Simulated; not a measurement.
Energies of structures of ZnAu at several levels, each column relative to the first row (Pm-3m, cP2, CsCl type), in eV/atom. Geometries are relaxed with PBEsol (plane waves to 420 eV, PAW, scalar-relativistic) unless a column says relaxed; all runs are the program, PAW (cutoffs: PBE, relaxed 420 eV). Columns compare only within themselves.

```tsv
structure	PBEsol	PBE, relaxed
Pm-3m, cP2, CsCl type	0.00	0.00
P4/nmm, tP4, AFLOW prototype AB_tP4_129_c_c (B11, as in TiCu)	+0.05	?
P6₃/mmc, hP4, NiAs type	+0.19	?
Fm-3m, cF8, rock salt type	+0.21	?
```

### Question
Fill in the missing entries.

### Answer

- P4/nmm, tP4, AFLOW prototype AB_tP4_129_c_c (B11, as in TiCu), PBE, relaxed: +0.04
- P6₃/mmc, hP4, NiAs type, PBE, relaxed: +0.13
- Fm-3m, cF8, rock salt type, PBE, relaxed: +0.15

At PBE, relaxed the lowest of those computed is still Pm-3m, cP2, CsCl type. Against PBEsol, PBE moves these energy differences by -0.06 to -0.01 eV/atom and the volumes by +5.7 % to +6.5 %.

Each run could gain symmetry but not lose that of its start, so entries can be saddle points. From databases, or of a type measured for this composition: Pm-3m, cP2, CsCl type; the others are generated cells (placed on structure types, drawn at random, substituted or restacked) that were not matched to a known phase here. Energies are at zero temperature and pressure, without zero-point motion. No spin polarisation in the result.
